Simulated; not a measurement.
P2Ru:
```
CELL_PARAMETERS angstrom
      5.14035     0.00000     0.00000
      0.00000     5.92163     0.00000
      0.00000     0.00000     2.90014
ATOMIC_POSITIONS crystal
  Ru 0.00000 0.00000 0.00000
  Ru 0.50000 0.50000 0.50000
  P  0.16237 0.37254 0.00000
  P  0.83763 0.62746 0.00000
  P  0.66237 0.12746 0.50000
  P  0.33763 0.87254 0.50000
```

This is the PBE-relaxed structure.

Task: All from DFT-PBE with PAW potentials, unless another level is named. Give the smallest direct gap on the standard path.

Result: 1.24 eV.

Task: What about the formation energy from the elements (no fitted shifts)?

Result: -0.64 eV/atom.

Task: Give the electron effective mass.

Result: 0.40, 0.83, 1.9 mₑ (principal values).

Task: Next, the band gap?

Result: 0.49 eV (indirect).

Space group Pnnm. The workflow started from an entry of the Crystallography Open Database (COD). Whether it is the stable phase at ambient conditions was not checked. Symmetry was held in the PBE relaxation; whether a distortion lowers the energy is not shown. The run is not spin-polarised. The references are the lowest solids computed at this level, not always the standard phases. Spin–orbit coupling is left out wherever it is not named.

Potentials: the later of the program's two PAW sets.
